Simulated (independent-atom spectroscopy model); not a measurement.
Simulated: angle-resolved photoelectron peak ratio of a uniform film on a substrate, with effective attenuation lengths from TPP-2M inelastic mean free paths (nominal band gaps) corrected for elastic scattering by the single-scattering albedo, Dirac-Hartree-Slater cross sections, magic-angle geometry in the dipole approximation. Angles are from the surface normal. Film InP (4.24 g/cm³) on SiC (3.21 g/cm³), photon energy 5414.7 eV, peaks In 2p3/2 (film) and Si 1s (substrate).

Attenuation lengths: 3.16 nm for the film peak in the film, 6.10 nm for the substrate peak in the film and 5.94 nm in the substrate.

**Question.** The model is R = R∞·[1 − exp(−d/(L_f cos θ))]/exp(−d/(L_s cos θ)), with L_f and L_s the lengths of the film and substrate peaks in the film, and R∞ = 1.184 the ratio of the two bulk signals. How thick is the film?

```
emission angle (°)  film/substrate ratio
                 0                 0.612
                10                 0.622
                20                 0.653
                30                 0.710
                40                 0.807
                45                 0.878
                50                 0.971
                55                  1.10
```

**Answer.** d = 1.6 nm. At normal emission 1 − exp(−d/L_f) = 0.398 and exp(−d/L_s) = 0.769, which gives R ≈ 0.612.
